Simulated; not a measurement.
Eu:
```cif
data_Eu
_chemical_formula_sum 'Eu1'
_space_group_name_H-M_alt 'P 1'
_space_group_IT_number 1
_cell_length_a 3.79633
_cell_length_b 3.79633
_cell_length_c 3.79633
_cell_angle_alpha 109.471
_cell_angle_beta 109.471
_cell_angle_gamma 109.471
loop_
_space_group_symop_operation_xyz
  'x, y, z'
loop_
_atom_site_label
_atom_site_type_symbol
_atom_site_fract_x
_atom_site_fract_y
_atom_site_fract_z
_atom_site_occupancy
Eu1 Eu 0.00000 0.00000 0.00000 1
```
Starting moments (μB, in the order of the atoms Eu): 7.3.

Relaxed with DFT-PBE with PAW potentials. Indices refer to the conventional cell of Im-3m, a = 4.384 Å, b = 4.384 Å, c = 4.384 Å, α = 90.00°, β = 90.00°, γ = 90.00°.

Task: Simulate the powder diffraction pattern (Cu Kα, λ = 1.54184 Å; lines above 1 %) up to 2θ = 90°.

Result: Simulated powder pattern, Cu Kα, λ = 1.54184 Å (kinematic, ideal powder, no thermal factors, no anomalous dispersion; the 30 strongest lines at most, above 1 %, up to 2θ = 90°):

```csv
2θ (°),d (Å),I/Imax (%),hkl
28.80,3.100,100,(110)
41.19,2.192,19,(200)
51.03,1.790,41,(211)
59.66,1.550,13,(220)
67.58,1.386,18,(310)
75.06,1.265,4.3,(222)
82.30,1.172,21,(321)
89.41,1.096,2.2,(400)
```

Symmetry was held in the PBE relaxation. The final state is ferromagnetic, chosen from 3 collinear starts compared on coarse meshes (ties went to the first, and starts can fall back to one state), not a proven ground state. Textbook magnetic order: helical. Caveat: open 4f shells can settle in a state that is not the lowest. No Hubbard U is applied. Spin–orbit coupling is left out wherever it is not named.

Potentials: the later of the program's two PAW sets.
